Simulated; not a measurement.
SrCl$_{2}$:
```
CELL_PARAMETERS angstrom
      0.00000     3.40017     3.40017
      3.40017     0.00000     3.40017
      3.40017     3.40017     0.00000
ATOMIC_POSITIONS crystal
  Sr 0.00000 0.00000 0.00000
  Cl 0.25000 0.25000 0.25000
  Cl 0.75000 0.75000 0.75000
```

x, y and z are the axes in which the lattice vectors are written.

Problem. Give the high-frequency dielectric tensor and the Born effective charge tensors of the independent atoms from DFPT, LDA in a plane-wave PAW code.

Solution. 
ε∞:
```
3.13  0.00  0.00
0.00  3.13  0.00
0.00  0.00  3.13
```
Z* of atom 1 (Sr), rows: field, columns: displacement, in e:
```
2.49  0.00  0.00
0.00  2.49  0.00
0.00  0.00  2.49
```
Z* of atom 2 (Cl), rows: field, columns: displacement, in e:
```
-1.24   0.00   0.00
 0.00  -1.24   0.00
 0.00   0.00  -1.24
```

Born charges measure polarisation by displacement.

Space group Fm-3m (fluorite). Symmetry was held in the LDA relaxation; phonons on a q-mesh show no instability. Spin–orbit coupling is left out wherever it is not named.

Potentials: the later of the program's two PAW sets.
